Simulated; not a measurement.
## Formation energy of WC-type PaTe

Level of theory: DFT, PBEsol, scalar-relativistic, collinear spin; plane waves to 420 eV with PAW datasets, Γ-centred 10×10×8 mesh, 0.05 eV Gaussian smearing; PAW files: the program's generated set soft_2.

This is a trial structure: such lanthanide and actinide compounds mostly take the rock-salt structure.

The structure is hexagonal, space group P-6m2 (No. 187). Conventional cell: a = 3.687 Å, b = 3.687 Å, c = 4.520 Å, α = 90.00°, β = 90.00°, γ = 120.00°. Pa (site symmetry -6m2) is surrounded by 6 Te at 3.10 Å. Around Te (site symmetry -6m2) lie 6 Pa at 3.10 Å. (Neighbours are counted to 15 % beyond the shortest distance.)

The elements were computed in their standard states with the same datasets, cutoff and functional (metals past bismuth relaxed, though not below 94.5 % of their measured volumes, the rest of the way estimated from pressure and bulk modulus). The compound's run is ferromagnetic, with site spin moments Pa 0.53 μB. Absolute energies hang on the potentials; compare differences alone.

Energy of the relaxed cell (2 atoms, smearing extrapolated to zero): -20369.538 eV. Elements, in eV/atom: Pa -13466.883, Te -6901.513.

What is the formation energy?

[-20369.538 − (1 × -13466.883 + 1 × -6901.513)] / 2 = -0.57 eV/atom, or -55 kJ per mole of atoms.

The value is for 0 K, without zero-point energy. A negative value shows stability against the elements alone, not against other compounds or structures.

Scalar-relativistic only: spin–orbit splittings of the heavy atoms' levels are missing. The run wasn't fully tested for a lower electronic state. Site moments are of spin, integrated over atomic spheres. No antiparallel order was tried.

Time and hardware: 5 of the runs behind this (inputs of 2 atoms) took 21 to 29 s of wall time each (median 25 s), on 4 threads of Arm Neoverse V1. Launch command: `dft run input.yaml --threads 4 --pin off --max-ram 4096MiB --backend cpu --events-out ev --progress --plain --runs-dir out`. The hosts were shared with other jobs. The program was a development build.
